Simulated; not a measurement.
Consider the following.

A bilayer cut from bulk TiS$_{2}$ (CdI2 type), in the bulk's stacking and in-plane cell, with 15 Å of vacuum. The upper layer (atoms 4 to 6) slides over the lower.

```
CELL_PARAMETERS angstrom
      3.36059     0.00000     0.00000
      1.68029     2.91036     0.00000
      0.00000     0.00000    23.37827
ATOMIC_POSITIONS crystal
  S  0.66667 0.66667 0.31939
  Ti 0.00000 0.00000 0.38086
  S  0.33333 0.33333 0.44192
  S  0.66667 0.66667 0.55808
  Ti 0.00000 0.00000 0.61914
  S  0.33333 0.33333 0.68061
```

In-plane vectors a = (3.361, 0.000) Å, b = (1.680, 2.910) Å, area 9.78 Å². The shift is s times the vector a (length 3.361 Å), so s = 1 restores the start. Atoms relax along the normal only. γ = [E(shift) − E(0)] / area.

Computed with PBE-D3(BJ) (plane waves to 420 eV, PAW, scalar-relativistic). k mesh 16×16×1 (Γ-centred), Fermi-Dirac smearing 0.05 eV. Energies are extrapolated to zero smearing. At this level the bands of TiS2 touch or barely overlap. TiS2 is run without spin polarisation. TiS2 was relaxed with its symmetry unable to fall. The zero of γ is zero shift.

The scan covers s from 0.000 to 0.917 in 12 points.

**Question.** Does γ have a local minimum between the ends of the line, and at which s?

**Answer.** No computed point is one.

**Question.** At which s is γ highest?

**Answer.** s = 0.500.

**Question.** What is the highest γ among twelve even steps of s?

**Answer.** 126 mJ/m².

**Question.** By how much does the gap between the layers widen from the lowest to the highest stacking on this line?

**Answer.** 0.4 Å.

**Question.** Which atoms are eclipsed at s = 0.500?

**Answer.** No atom directly above another.

(The slope of γ gives the shear force per area between the displaced halves; near zero shift its curvature is an elastic stiffness.)
